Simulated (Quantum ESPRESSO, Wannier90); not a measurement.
Wannierisation of HgI2 (P4₂/nmc)

```xyz
6
Lattice="4.4604 0.0000 0.0000 0.0000 4.4604 0.0000 0.0000 0.0000 12.8676" Properties=species:S:1:pos:R:3 pbc="T T T"
Hg     0.0000     0.0000     6.4338
Hg     2.2302     2.2302     0.0000
I      2.2302     0.0000     1.7603
I      2.2302     0.0000    -4.6735
I      0.0000     2.2302     4.6735
I      0.0000     2.2302    -1.7603
```

Structure: Materials Project mp-23192, symmetrised, not relaxed again. COD (Crystallography Open Database) has the formula in 4 space groups, this one among them (matched by group alone). Level: PBE, no spin polarisation, no spin-orbit coupling; pw.x of Quantum ESPRESSO at 56 Ry with PseudoDojo potentials, 6×6×4 k-points, Wannier90. Density: 8×8×4 mesh, cold smearing 0.01 Ry. The cell is built of weakly bound layers, chains or molecules. Database cells relaxed without dispersion often hold them too far apart, which can enlarge gaps and weakens couplings between them; spacing and stacking were not compared with the measured crystal. Spin-orbit coupling is left out although heavy elements are present.

A tight-binding model is made by disentanglement and projection with no localisation steps (num_iter = 0), so the 24 orbitals stay atom-like: hydrogen-like Hg: s;p; I: s;p, axes along x, y, z; frozen window up to 2.69 eV relative to the valence-band maximum. It follows pw.x to 0.9 meV rms for states up to 2.2 eV relative to the valence-band maximum. Matrix elements depend on this choice of orbitals and windows. Bands 13–22 (Hg 5d 94 %, I 5p 5 %) lie between the kept ones and are excluded.

Q: What are the on-site energies relative to the valence-band maximum, and how fast do the hoppings decay?

A: 
| atom | orbitals | energy (eV) |
|---|---|---|
| Hg1 | s | -1.46 |
| Hg1 | pz | 5.04 |
| Hg1 | px py | 4.82 |
| Hg2 | s | -1.46 |
| Hg2 | pz | 5.04 |
| Hg2 | px py | 4.82 |
| I3 | s | -11.12 |
| I3 | pz | -0.60 |
| I3 | px | -0.78 |
| I3 | py | -0.24 |
| I4 | s | -11.12 |
| I4 | pz | -0.60 |
| I4 | px | -0.24 |
| I4 | py | -0.78 |
| I5 | s | -11.12 |
| I5 | pz | -0.60 |
| I5 | px | -0.78 |
| I5 | py | -0.24 |
| I6 | s | -11.12 |
| I6 | pz | -0.60 |
| I6 | px | -0.24 |
| I6 | py | -0.78 |

| distance of the centres (Å) | largest modulus (eV) |
|---|---|
| 2–3 | 1.5 |
| 4–5 | 0.44 |
| 5–6 | 0.069 |
| 6–7 | 0.098 |
| 7–8 | 0.020 |
| 8–9 | 0.028 |
| 9–10 | 0.021 |
| 10–11 | 0.0063 |
| 11–12 | 0.0048 |
| 12–13 | 0.0050 |
